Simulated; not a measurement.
GaSb in space group P6_222 (No. 180; Ga on 3d, Sb on 3c) at seven volumes, DFT-PBE with PAW potentials, shape and atoms relaxed at each. One row is withheld.

| V (Å³/atom) | P (GPa) |
|---|---|
| 24.619 | 5.66 |
| 25.431 | 3.43 |
| 26.242 | 1.56 |
| 27.054 | 0.00 |
| 27.866 | -1.29 |
| 28.677 | ? |
| 29.489 | -3.30 |

Fit the shown pressures and predict the withheld one.

P = (3/2)B₀(x^(7/2) − x^(5/2))[1 + (3/4)(B′ − 4)(x − 1)] with x = (V₀/V)^(2/3). Least squares on the six rows gives V₀ = 27.057 Å³/atom, B₀ = 47.4 GPa, B′ = 4.96. At V = 28.677, x = 0.9620 and P = -2.39 GPa. The run itself gave -2.38 GPa.

A made-up cell: these elements were put on the sites of a structure type; neither database checked (COD, Materials Project) lists it. It is not the phase usual at ambient conditions (space group No. 216). The PBE relaxation kept the symmetry of its start; whether a distortion lowers the energy is not shown. Spin–orbit coupling is left out wherever it is not named.

Potentials: the later of the program's two PAW sets.
